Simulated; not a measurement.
# CmAs (PtS-type structure)

The computed numbers are results of PBE+U (U_eff = 4 eV on Cm 5f), scalar-relativistic (collinear spin) in a plane-wave PAW code at 420 eV, Γ-centred 6×6×6 mesh, 0.05 eV Gaussian smearing. The datasets are the program's generated set soft_2.

```yaml
crystal:
  lattice:
    - [4.20949, 0.00000, 0.00000]
    - [0.00000, 4.20949, 0.00000]
    - [0.00000, 0.00000, 7.88616]
  atoms:
    - { symbol: Cm, position: [0.00000, 0.50000, 0.00000] }
    - { symbol: Cm, position: [0.50000, 0.00000, 0.50000] }
    - { symbol: As, position: [0.00000, 0.00000, 0.25000] }
    - { symbol: As, position: [0.00000, 0.00000, 0.75000] }
```

The start was a prototype's sites filled with these elements. The Crystallography Open Database lists the compound in space group Fm-3m (rock salt), so this is a trial structure.

The geometry is fixed. Moments are started on Cm in several ways. Signs follow the order of those atoms. q is the propagation vector of an order in a doubled cell, in units of this cell's reciprocal vectors; doubled cells take an equivalent mesh or are counted from a ferromagnetic run in the same cell, unless said otherwise. Energies count from the first row, the state in which the cell was relaxed.

The starts:
- ferromagnetic
- no spin polarisation
- antiferromagnetic in the cell, signs +-
- antiparallel, q = (0, 0, 1/2), signs ++--
- antiparallel, q = (0, 1/2, 0), signs ++--
- antiparallel, q = (0, 1/2, 1/2), signs ++--

(1) Which start ends lowest?

Answer:

(1) Lowest: ferromagnetic.

```json
{"start": "ferromagnetic", "largest typed moment (μB)": "7.51*", "ΔE (meV/atom)": "0.0", "gap on the mesh (eV)": "metal", "P (GPa)": "0.0", "final spin moments (μB)": "Cm 6.83; As -0.21"}
{"start": "no spin polarisation", "largest typed moment (μB)": "0.00", "ΔE (meV/atom)": "3068.9", "gap on the mesh (eV)": "metal", "P (GPa)": "0.3", "final spin moments (μB)": "none"}
{"start": "antiferromagnetic in the cell, signs +-", "largest typed moment (μB)": "7.00*", "ΔE (meV/atom)": "4.1", "gap on the mesh (eV)": "metal", "P (GPa)": "0.1", "final spin moments (μB)": "Cm 6.87, -6.87"}
{"start": "antiparallel, q = (0, 0, 1/2), signs ++--", "largest typed moment (μB)": "7.00*", "ΔE (meV/atom)": "3.3", "gap on the mesh (eV)": "metal", "P (GPa)": "0.1", "final spin moments (μB)": "Cm 6.86, -6.86; As -0.17, 0.17"}
{"start": "antiparallel, q = (0, 1/2, 0), signs ++--", "largest typed moment (μB)": "7.00*", "ΔE (meV/atom)": "16.7", "gap on the mesh (eV)": "metal", "P (GPa)": "0.1", "final spin moments (μB)": "Cm 6.86, 6.79, -6.86, -6.79; As -0.12, 0.12"}
{"start": "antiparallel, q = (0, 1/2, 1/2), signs ++--", "largest typed moment (μB)": "7.00*", "ΔE (meV/atom)": "19.0", "gap on the mesh (eV)": "metal", "P (GPa)": "0.1", "final spin moments (μB)": "Cm 6.86, 6.79, -6.86, -6.79; As -0.10, 0.10"}
```

A star marks runs that didn't start from the typed moments alone: they went on from the state of an earlier run.

The next distinct energy lies only 3.3 meV/atom above the lowest at one geometry; relaxing each state, or a finer mesh, could change the order.

The program noted a lower state or an instability beside: antiferromagnetic in the cell, signs +-; antiparallel, q = (0, 1/2, 0), signs ++--; antiparallel, q = (0, 1/2, 1/2), signs ++--. The lower rows of the table may be what it saw.

The atoms aren't at rest in: antiparallel, q = (0, 1/2, 0), signs ++-- (forces up to 0.11 eV/Å); antiparallel, q = (0, 1/2, 1/2), signs ++-- (forces up to 0.10 eV/Å), so relaxing would lower these rows.

The row without spin polarisation prices the pairing of the open shell's electrons, in one of several fillings that the shell can take under U, not a magnetic ordering energy.

Only orders that fit these small cells were tried, so the real crystal's order may be another.

Hund's first rule gives Cm³⁺ with 7 f electrons 7 unpaired spins, a spin moment of 7 μB; the run has 6.83 μB on Cm (atomic spheres) and 7.09 f electrons on orthogonalised orbitals. The moment is close to the ion's, so in this run the shell is localised and nearly fully polarised.

 Spin–orbit coupling is left out. Site moments are of spin, integrated over atomic spheres.

The state of the open shells isn't shown to be the lowest.

Time and hardware: 8 of the runs behind this (inputs of 4 to 8 atoms) took 23 s to 2.2 min of wall time each (median 70 s), on 2 threads of Arm Neoverse V2. Of these: PBE+U fixed-volume relaxation (4 atoms), 53 s; PBE+U single point (6 runs, 4 to 8 atoms), 23 s to 2.2 min each. Launch command: `dft run input.yaml --threads 2 --pin off --max-ram 3072MiB --backend cpu --events-out ev --progress --plain --runs-dir out`. The times give a sense of scale, and aren't a controlled comparison. The hosts were shared, so the times are rough. The program was a development build.
